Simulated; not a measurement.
Input:

Input:
```yaml
crystal:
  lattice:
    - [1.4069964267, 0.8123297657, 5.8805242889]
    - [-1.4069964267, 0.8123297657, 5.8805242889]
    - [0.0, -1.6246595314, 5.8805242889]
  atoms:
    - { symbol: Co, position: [0.5, 0.5, 0.5] }
    - { symbol: Pd, position: [0.0, 0.0, 0.0] }
    - { symbol: O, position: [0.8874123407, 0.8874123407, 0.8874123407] }
    - { symbol: O, position: [0.1125876593, 0.1125876593, 0.1125876593] }
kpoints:
  mp_grid: { grid: [17, 17, 17] }
  band_path:
    path:
      - [[0.0, 0.0, 0.0], [0.5, 0.5, 0.5], [0.8206117438, 0.1793882562, 0.5]]  # Γ-T-H_2
      - [[0.5, -0.1793882562, 0.1793882562], [0.5, 0.0, 0.0], [0.0, 0.0, 0.0], [0.3396941281, -0.3396941281, 0.0]]  # H_0-L-Γ-S_0
      - [[0.6603058719, 0.0, 0.3396941281], [0.5, 0.0, 0.5], [0.0, 0.0, 0.0]]  # S_2-F-Γ
    npoints: 16
basis: { xc_grid: 2 }
hamiltonian:
  xc: pbesol
  pseudopotentials: { paw: { folder: ./paw }, kind: paw }
scf:
  n_extra_bands: 8
  convergence: { dr2_threshold: 0.0000000001 }
  occupations: { method: gaussian, width: 0.05 }
checkpoint: { write: metal.run }
output:
  forces: true
  stress: true
  eigenvalues: true
  cutoff_correction: 700 eV
  dos:
    e_range: [-15.0, 12.0]
    de: 0.05
    nscf_kmesh: { grid: [26, 26, 26] }
    projected: { site_lists: { cell: [Co, O, Pd] } }
```

Output (shortened):

```
basis.fft_grid_basis auto: the FFT boxes are laid along the combinations [[1, 0, -1], [0, 1, -1], [0, 0, 1]] of the cell's own vectors, 2.814, 2.814 and 6.101 …
Pseudopotential: Co, paw, valence charge 17
Pseudopotential: Pd, paw, valence charge 18
Pseudopotential: O, paw, valence charge 6
Functional definition: PBEsol
Crystal: 4 atoms, lattice volume = 40.327 Å³
Basis set: ecut = 420 eV, 793 PW (Γ), FFT grids on a1−a3, a2−a3, a3, exchange–correlation on 40×40×90 points (8 copies of the dense FFT grid, shifted against one another)
Bands: 32, of which v1, the nominal top of the filled ones, is band 24 counted from 1 (23 counted from 0)
Symmetry: 12 space group operations
Space group: R-3m (ITA 166), of the structure as read, at distance tolerance 3.4e-5 Å
k-points: 489 of 4913
SCF iter   1: F=—  HF=-13128.730160 eV  |F-HF|=—  |Δ(HF+E_count)|=         —  Δρ=5.63e-1  dr2=1.99e2  ethr=3.10e-3  ⟨swp⟩=5.4  Hψ=58694  notcnv=0  defer=9
preconditioner: auto → Kerker (q_TF=auto, 2.799 Å⁻¹)
SCF iter   2: F=—  HF=-13122.458900 eV  |F-HF|=—  |Δ(HF+E_count)|=    6.27e0  Δρ=2.18e-1  dr2=9.05e0  ethr=3.10e-3  ⟨swp⟩=4.0  Hψ=38387  notcnv=0  defer=1830
SCF iter   3: F=—  HF=-13120.173934 eV  |F-HF|=—  |Δ(HF+E_count)|=    2.28e0  Δρ=7.42e-2  dr2=1.09e0  ethr=3.10e-3  ⟨swp⟩=3.0  Hψ=34546  notcnv=0  defer=1895
SCF iter   4: F=—  HF=-13119.964721 eV  |F-HF|=—  |Δ(HF+E_count)|=   2.09e-1  Δρ=2.82e-2  dr2=7.23e-1  ethr=2.31e-3  ⟨swp⟩=3.0  Hψ=33429  notcnv=0  defer=1801
SCF iter   5: F=—  HF=-13119.925783 eV  |F-HF|=—  |Δ(HF+E_count)|=   3.89e-2  Δρ=1.32e-2  dr2=8.98e-2  ethr=1.54e-3  ⟨swp⟩=2.0  Hψ=15802  notcnv=0  defer=1801
SCF iter   6: F=—  HF=-13119.913471 eV  |F-HF|=—  |Δ(HF+E_count)|=   1.23e-2  Δρ=1.41e-2  dr2=7.68e-2  ethr=1.91e-4  ⟨swp⟩=2.2  Hψ=23567  notcnv=0  defer=1832
SCF iter   7: F=—  HF=-13119.908625 eV  |F-HF|=—  |Δ(HF+E_count)|=   4.85e-3  Δρ=4.39e-3  dr2=1.80e-2  ethr=1.63e-4  ⟨swp⟩=2.0  Hψ=15919  notcnv=0  defer=1832
SCF iter   8: F=—  HF=-13119.907246 eV  |F-HF|=—  |Δ(HF+E_count)|=   1.38e-3  Δρ=1.98e-3  dr2=4.14e-3  ethr=3.83e-5  ⟨swp⟩=1.0  Hψ=13816  notcnv=0  defer=1832
SCF iter  15: F=-13119.906587 eV  HF=-13119.906587 eV  |F-HF|=1.82e-12  |Δ(HF+E_count)|=  9.09e-11  Δρ=1.75e-7  dr2=9.02e-12  ethr=1.00e-12  ⟨swp⟩=8.8  Hψ=76478  notcnv=0
SCF 1 converged in 15 iterations: F = -13119.906587 eV  dr2 = 9.02e-12
NSCF: frozen V_eff on 115 k-points
NSCF: frozen V_eff on 1652 k-points
SCF converged after 15 iterations
Free energy (F): -13119.906587 eV
Harris-Foulkes:  -13119.906587 eV  (|F-HF|=1.82e-12)
Internal energy: -13119.904611 eV  (E = F + TS)
E sigma→0 (E₀):  -13119.905599 eV
Entropy (-TS):   -0.001976 eV (-0.494 meV/atom)
Estimated correction to a cutoff of 700 eV: -0.014522 eV
Fermi energy:    15.142365 eV
--- Per-component energies (eV) ---
  E_band       = -483.458971
  E_kinetic    = 1075.035933
  E_local      = -5856.095923  (includes V_loc(G=0)·N_el)
  E_nonlocal   = 915.112621
  E_hartree    = 2458.831442
  E_xc         = -369.580086
  E_vxc        = -473.179489  (∫ρ·V_xc dr)
  E_paw        = -5595.418861  (= ΣΔE_a)
  E_vpaw       = -1061.996739  (= ΣTr[D̂ρ^β])
  E_aug_tail   = 0.001721  (compensation charges beyond the density's cutoff)
  E_ewald      = -5748.352978
  E_core_change = 0.561521  (= ΣΔE_core)
  E_smearing   = -0.001976  (= −TS)
  E_closure    =  0.000000  (closes the sum)
  Σ components = -13119.906587   (vs F -13119.906587, Δ=0.00e0)
  [band-id]    e_kinetic+e_local+e_nonlocal+2·e_hartree+e_vxc+e_vpaw+e_augmentation_tail = -483.458992   (vs E_band -483.458971, Δ=-2.12e-5)
--- Forces (eV/Å), atoms counted from 1 ---
  atom   1  Co     0.00000000     0.00000000     0.00000000
  atom   2  Pd     0.00000000     0.00000000     0.00000000
  atom   3  O      0.00000000     0.00000000    -0.00035980
  atom   4  O      0.00000000     0.00000000     0.00035980
  max |Σ_I F_I| component: 9.25e-18 eV/Å
--- Stress (GPa, compression-positive) ---
        0.006095       0.000000       0.000000
        0.000000       0.006095       0.000000
        0.000000       0.000000      -0.020172
  P = ⅓ Tr σ = -0.0027 GPa (-0.027 kbar)
--- Band table (eV; the first three rows and the last of 489) ---
  k-point 0: bands = ["-80.1192", "-69.4264", "-43.5576", "-43.5576", "-43.4974", "-35.5508", "-34.8525", "-34.8525", "-6.1617", "-4.1135", "6.1521", "8.6932", "8.6932", "9.7443", "10.9770", "12.1393", "12.1393", "12.3971", "12.3971", "13.3350", "13.3350", …
  k-point 1: bands = ["-80.1189", "-69.4255", "-43.5605", "-43.5583", "-43.4970", "-35.5498", "-34.8609", "-34.8546", "-6.1185", "-4.1111", "6.1996", "8.5813", "8.7153", "9.8180", "11.0843", "11.8931", "11.9902", "12.3692", "12.4753", "13.2981", "13.3436", …
  k-point 2: bands = ["-80.1181", "-69.4230", "-43.5686", "-43.5602", "-43.4957", "-35.5469", "-34.8847", "-34.8605", "-5.9921", "-4.1050", "6.3365", "8.3207", "8.7788", "9.9913", "11.2335", "11.4521", "11.6770", "12.2807", "12.6722", "13.1168", "13.3391", …
  k-point 488: bands = ["-80.1189", "-69.4255", "-43.5605", "-43.5583", "-43.4970", "-35.5499", "-34.8609", "-34.8546", "-5.9471", "-4.3932", "7.4369", "8.4646", "8.8207", "9.3636", "9.9375", "11.2788", "11.4210", "12.3631", "12.4716", "13.4527", "13.4810", …
```

Cost: around 100 core-seconds (rough) on shared cores.

Symmetry was held in the PBEsol relaxation; of distortions, only those at the zone centre were tested. No spin polarisation was allowed. No Hubbard U is applied. Scalar-relativistic: spin–orbit coupling is off unless named, which matters more the heavier the elements.

Potentials: the earlier of the program's two PAW sets. The files were generated under PBE; for other functionals the program regenerates the frozen cores, and for LDA and PBEsol the local potential too.

The program is a plane-wave DFT code.
